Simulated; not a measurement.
Input file for the program:

Input:
```yaml
crystal:
  lattice:
    - [0.0, 2.5613474172, 2.5613474172]
    - [2.5613474172, 0.0, 2.5613474172]
    - [2.5613474172, 2.5613474172, 0.0]
  atoms:
    - { symbol: Sr, position: [0.5, 0.5, 0.5] }
    - { symbol: O, position: [0.0, 0.0, 0.0] }
kpoints:
  mp_grid: { grid: [9, 9, 9] }
hamiltonian:
  xc: pbesol
  pseudopotentials: { paw: { folder: ./paw }, kind: paw }
scf:
  occupations: { method: fixed }
dielectric: {}
```

Output (shortened):

```
Pseudopotential: Sr, paw, valence charge 10
Pseudopotential: O, paw, valence charge 6
Functional definition: PBEsol
Crystal: 2 atoms, lattice volume = 33.607 Å³
Basis set: ecut = 420 eV, 645 PW (Γ), exchange–correlation on 50×50×50 points (8 copies of the dense FFT grid, shifted against one another)
Bands: 12, of which v1, the nominal top of the filled ones, is band 8 counted from 1 (7 counted from 0)
Symmetry: 48 space group operations
k-points: 75 of 729 (irreducible under 8 space group operations, time reversal used)
SCF iter   1: F=—  HF=-4056.675081 eV  |F-HF|=—  |Δ(HF+E_count)|=         —  Δρ=9.81e-2  dr2=2.73e0  ethr=3.10e-3  ⟨swp⟩=6.3  Hψ=5760  notcnv=0  defer=120
preconditioner: auto → none
SCF iter   2: F=—  HF=-4056.684386 eV  |F-HF|=—  |Δ(HF+E_count)|=   9.30e-3  Δρ=8.79e-2  dr2=2.55e0  ethr=3.10e-3  ⟨swp⟩=3.0  Hψ=2489  notcnv=0  defer=137
SCF iter   3: F=—  HF=-4056.113173 eV  |F-HF|=—  |Δ(HF+E_count)|=   5.71e-1  Δρ=1.49e-2  dr2=7.20e-2  ethr=3.10e-3  ⟨swp⟩=2.1  Hψ=1670  notcnv=0  defer=110
SCF iter   4: F=—  HF=-4056.137598 eV  |F-HF|=—  |Δ(HF+E_count)|=   2.44e-2  Δρ=3.17e-3  dr2=3.07e-3  ethr=4.50e-4  ⟨swp⟩=3.0  Hψ=1906  notcnv=0  defer=148
SCF iter   5: F=—  HF=-4056.138077 eV  |F-HF|=—  |Δ(HF+E_count)|=   4.79e-4  Δρ=7.22e-4  dr2=6.89e-5  ethr=1.92e-5  ⟨swp⟩=2.3  Hψ=1361  notcnv=0  defer=148
SCF iter   6: F=—  HF=-4056.138101 eV  |F-HF|=—  |Δ(HF+E_count)|=   2.43e-5  Δρ=5.41e-5  dr2=5.86e-7  ethr=4.31e-7  ⟨swp⟩=2.4  Hψ=1430  notcnv=0  defer=107
SCF iter   7: F=—  HF=-4056.138101 eV  |F-HF|=—  |Δ(HF+E_count)|=   4.69e-7  Δρ=1.37e-5  dr2=8.08e-8  ethr=3.66e-9  ⟨swp⟩=2.2  Hψ=1439  notcnv=0  defer=12
SCF iter   8: F=—  HF=-4056.138101 eV  |F-HF|=—  |Δ(HF+E_count)|=   1.54e-8  Δρ=2.44e-6  dr2=2.29e-9  ethr=5.05e-10  ⟨swp⟩=2.0  Hψ=1122  notcnv=0  defer=12
SCF iter   9: F=-4056.138101 eV  HF=-4056.138101 eV  |F-HF|=1.59e-11  |Δ(HF+E_count)|=  5.13e-10  Δρ=2.63e-7  dr2=2.21e-11  ethr=1.00e-12  ⟨swp⟩=5.1  Hψ=4865  notcnv=0
SCF 1 converged in 9 iterations: F = -4056.138101 eV  dr2 = 2.21e-11
NSCF: frozen V_eff on 5 k-points
DFPT response loops at Γ: preconditioner auto → none (the input reference at scf.mixing.eps_inf says where Resta's filter doesn't serve); β = 0.50 …
SCF converged after 9 iterations
Free energy (F): -4056.138101 eV
Harris-Foulkes:  -4056.138101 eV  (|F-HF|=1.59e-11)
Internal energy: -4056.138101 eV  (E = F + TS)
E sigma→0 (E₀):  -4056.138101 eV
Fermi energy:    7.909677 eV
--- Per-component energies (eV) ---
  E_band       = -56.948564
  E_kinetic    = 403.595440
  E_local      = -874.559007  (includes V_loc(G=0)·N_el)
  E_nonlocal   = 287.089235
  E_hartree    = 230.690854
  E_xc         = -246.549810
  E_vxc        = -248.869583  (∫ρ·V_xc dr)
  E_paw        = -2796.412011  (= ΣΔE_a)
  E_vpaw       = -85.587183  (= ΣTr[D̂ρ^β])
  E_aug_tail   = 0.000742  (compensation charges beyond the density's cutoff)
  E_ewald      = -1060.163180
  E_core_change = 0.169636  (= ΣΔE_core)
  E_smearing   =  0.000000  (= −TS)
  E_closure    = 0.000000  (closes the sum)
  Σ components = -4056.138101   (vs F -4056.138101, Δ=0.00e0)
  [band-id]    e_kinetic+e_local+e_nonlocal+2·e_hartree+e_vxc+e_vpaw+e_augmentation_tail = -56.948647   (vs E_band -56.948564, Δ=-8.31e-5)
--- Band table (eV; the first three rows and the last of 75) ---
  k-point 0: bands = ["-24.2166", "-7.0735", "-5.8567", "-5.8567", "-5.8567", "7.9097", "7.9097", "7.9097", "11.8398", "14.1463", "14.1463", "14.1463"]
  k-point 1: bands = ["-24.1994", "-7.3696", "-5.8669", "-5.8669", "-5.6030", "7.5285", "7.7496", "7.7496", "12.4167", "13.9961", "14.3920", "14.3920"]
  k-point 2: bands = ["-24.1556", "-7.8870", "-5.8925", "-5.8925", "-5.1932", "6.7846", "7.3808", "7.3808", "13.6932", "13.9071", "15.0785", "15.0785"]
  k-point 74: bands = ["-24.0252", "-7.8211", "-6.5179", "-6.5082", "-5.2917", "6.7535", "7.3901", "7.5156", "13.4480", "14.4799", "16.6955", "18.9355"]
--- Dielectric response (ions clamped): 1 representative field direction + reference, on 75 of 729 k-points (Σ response iterations 7) ---
  ε∞ (high-frequency dielectric tensor):
        3.866753     0.000000     0.000000
        0.000000     3.866753     0.000000
        0.000000     0.000000     3.866753
  Born effective charges Z* (e; rows j = field, columns β = displacement):
    site 0:
         2.45700    0.00000    0.00000
         0.00000    2.45700    0.00000
         0.00000    0.00000    2.45700
    site 1:
        -2.45700    0.00000    0.00000
         0.00000   -2.45700    0.00000
         0.00000    0.00000   -2.45700
  Z* charge neutrality: 1.090e-5 e pre-enforcement
  k-mesh period / interband length: 32.6 Å / 1.53 Å = 21.34 at k = (0.0000, 0.0000, 0.0000), direct gap 3.930 eV — 14 or more, which is no proof of convergence
```

Cost: roughly 8 core-seconds on shared cores.

Space group Fm-3m (rock salt). Symmetry was held in the PBEsol relaxation. Scalar-relativistic: spin–orbit coupling is off unless named, which matters more the heavier the elements.

Potentials: the earlier of the program's two PAW sets. The files were generated under PBE; for other functionals the program regenerates the frozen cores, and for LDA and PBEsol the local potential too.

The program is a plane-wave DFT code.
